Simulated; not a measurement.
The following input was run with an electronic-structure code.

```yaml
crystal:
  lattice:
    - [3.7701326263, 0.0, 0.0]
    - [0.0, 3.7701326263, 0.0]
    - [0.0, 0.0, 3.7701326263]
  atoms:
    - { symbol: Cu, position: [0.5, 0.5, 0.0] }
    - { symbol: Cu, position: [0.5, 0.0, 0.5] }
    - { symbol: Cu, position: [0.0, 0.5, 0.5] }
    - { symbol: P, position: [0.0, 0.0, 0.0] }
basis:
  ecutwfc: 420
kpoints:
  mp_grid: { grid: [12, 12, 12] }
hamiltonian:
  xc: pbe
scf:
  occupations: { method: gaussian, width: 0.1 }
output:
  forces: true
  stress: true
  eigenvalues: true
```

Run as
```bash
dft run input.yaml --threads 1 --pin off --max-ram 1331MiB --backend cpu --events-out ev --progress --plain --runs-dir out
```

Computed with DFT PBE, scalar-relativistic, plane waves, PAW.

Part of what the program printed, abridged:

```
Pseudopotentials: kind: paw
Pseudopotential: Cu, paw, valence charge 19, recommended cutoff 420 eV (normal)
Pseudopotential: P, paw, valence charge 5, recommended cutoff 420 eV (normal)
Functional definition: PBE
Crystal: 4 atoms, lattice volume = 53.588 Å³
Basis set: ecut = 420 eV, 1021 PW (Γ), exchange–correlation on 54×54×54 points (8 copies of the dense FFT grid, shifted against one another)
Bands: 38, of which v1, the nominal top of the filled ones, is band 31 counted from 1 (30 counted from 0)
Symmetry: 48 space group operations
Space group: Pm-3m (ITA 221), of the structure as read, at distance tolerance 3.8e-5 Å
k-points: 84 of 1728
Initial density: superposition of atomic densities (neutral atoms: chi_scale 0, normalization atom), corrected by the library's trained network
Initial wavefunctions: pseudopotential atomic-orbital guess
Functional: x = pbe(κ = 0.804, μ = 0.21951497), c = pbe(β = 0.06672455)
SCF iter   1: F=—  HF=-20630.989685 eV  |F-HF|=—  |Δ(HF+E_count)|=         —  Δρ=4.46e-3  dr2=1.15e-2  ethr=1.77e-3  ⟨swp⟩=5.9  Hψ=11704  notcnv=0  defer=15
SCF iter   2: F=—  HF=-20630.988506 eV  |F-HF|=—  |Δ(HF+E_count)|=   1.18e-3  Δρ=1.62e-3  dr2=2.46e-3  ethr=1.85e-5  ⟨swp⟩=2.1  Hψ=5015  notcnv=0  defer=25
SCF iter   3: F=—  HF=-20630.987944 eV  |F-HF|=—  |Δ(HF+E_count)|=   5.62e-4  Δρ=1.15e-3  dr2=9.58e-4  ethr=3.97e-6  ⟨swp⟩=2.2  Hψ=4573  notcnv=0  defer=25
SCF iter   4: F=—  HF=-20630.987742 eV  |F-HF|=—  |Δ(HF+E_count)|=   2.02e-4  Δρ=2.24e-4  dr2=3.27e-5  ethr=1.55e-6  ⟨swp⟩=2.2  Hψ=4355  notcnv=0  defer=25
SCF iter   5: F=—  HF=-20630.987723 eV  |F-HF|=—  |Δ(HF+E_count)|=   1.94e-5  Δρ=1.02e-4  dr2=3.56e-6  ethr=5.27e-8  ⟨swp⟩=2.0  Hψ=4648  notcnv=0  defer=25
SCF iter   6: F=—  HF=-20630.987722 eV  |F-HF|=—  |Δ(HF+E_count)|=   4.80e-7  Δρ=1.20e-5  dr2=4.00e-8  ethr=1.61e-10  ⟨swp⟩=8.5  Hψ=16596  notcnv=0
SCF iter   7: F=-20630.987723 eV  HF=-20630.987723 eV  |F-HF|=1.50e-9  |Δ(HF+E_count)|=   4.32e-8  Δρ=4.31e-6  dr2=8.85e-9  ethr=6.46e-11  ⟨swp⟩=3.4  Hψ=8826  notcnv=0
SCF 1 converged in 7 iterations: F = -20630.987723 eV  dr2 = 8.85e-9
SCF converged after 7 iterations
Free energy (F): -20630.987723 eV
Harris-Foulkes:  -20630.987723 eV  (|F-HF|=1.50e-9)
Internal energy: -20630.981621 eV  (E = F + TS)
E sigma→0 (E₀):  -20630.984672 eV
Entropy (-TS):   -0.006102 eV (-1.525 meV/atom)
Fermi energy:    13.949215 eV
--- Per-component energies (eV) ---
  E_band       = -1199.776386
  E_kinetic    = 965.046379
  E_local      = -14142.486824  (includes V_loc(G=0)·N_el)
  E_nonlocal   = 1214.376802
  E_hartree    = 6274.276322
  E_xc         = -326.790450
  E_vxc        = -403.069570  (∫ρ·V_xc dr)
  E_paw        = -5568.191686  (= ΣΔE_a)
  E_vpaw       = -1382.192871  (= ΣTr[D̂ρ^β])
  E_aug_tail   = 0.000797  (compensation charges beyond the density's cutoff)
  E_ewald      = -9047.212959
  E_smearing   = -0.006102  (= −TS)
--- Forces (eV/Å), atoms counted from 1 ---
  atom   1  Cu     0.00000000     0.00000000     0.00000000
  atom   2  Cu     0.00000000     0.00000000     0.00000000
  atom   3  Cu     0.00000000     0.00000000     0.00000000
  atom   4  P      0.00000000     0.00000000     0.00000000
--- Stress (GPa, compression-positive) ---
      -10.213140       0.000000       0.000000
        0.000000     -10.213140       0.000000
        0.000000       0.000000     -10.213140
  P = ⅓ Tr σ = -10.2131 GPa (-102.131 kbar)
--- Band table (eV; the first three rows and the last of 84) ---
  k-point 0: bands = ["-98.6142", "-98.6068", "-98.6068", "-56.0148", "-56.0148", "-56.0148", "-55.9849", "-55.9849", "-55.9849", "-55.9706", "-55.9706", "-55.9706", "1.4452", "8.7987", "9.9249", "9.9249", "10.1199", "10.1199", "10.1199", "11.3810", "11.3810", "11.3810", "11.5002", "11.5002", "11.5002", "11.8492", "11.8492", "12.1331", "12.2750", "12.2750", "12.2750", "13.5663", "17.9517", "17.9517", "20.8433", "20.8433", "20.8433", "25.2665"]
  k-point 1: bands = ["-98.6141", "-98.6069", "-98.6068", "-56.0144", "-56.0144", "-56.0141", "-55.9850", "-55.9850", "-55.9849", "-55.9714", "-55.9709", "-55.9709", "1.5008", "8.7785", "9.7708", "9.9636", "10.1000", "10.1000", "10.1336", "11.1473", "11.1473", "11.2707", "11.3673", "11.7323", "11.7323", "11.8477", "11.8499", "12.1137", "12.2750", "12.3480", "12.3480", "13.8806", "17.9718", "18.0887", "20.6953", "20.6953", "20.7252", "24.3085"]
  k-point 2: bands = ["-98.6138", "-98.6073", "-98.6068", "-56.0132", "-56.0132", "-56.0120", "-55.9853", "-55.9853", "-55.9850", "-55.9736", "-55.9718", "-55.9718", "1.6629", "8.5488", "9.4762", "10.0364", "10.0364", "10.0748", "10.1728", "10.9591", "10.9591", "11.0493", "11.3284", "11.7951", "11.8226", "11.8226", "11.8505", "12.0570", "12.2752", "12.6652", "12.6652", "14.3767", "18.0330", "18.3624", "20.2062", "20.2062", "20.6695", "23.7429"]
  k-point 83: bands = ["-98.6093", "-98.6093", "-98.6093", "-56.0317", "-56.0065", "-56.0065", "-56.0065", "-55.9767", "-55.9767", "-55.9696", "-55.9696", "-55.9696", "3.7569", "9.5108", "9.5108", "9.5108", "9.5400", "9.5400", "9.5400", "10.9452", "10.9452", "10.9452", "11.3769", "11.3769", "11.3769", "11.5845", "11.5845", "12.0192", "12.1522", "12.1522", "12.1522", "12.8349", "15.5326", "15.5326", "15.5326", "24.8304", "24.8304", "24.8304"]
```

The calculation finished and met its thresholds.

Cost: the PBE single point behind this (4 atoms in its input) needed 17 s (wall time) on one thread (processor not recorded). The program was a development build.
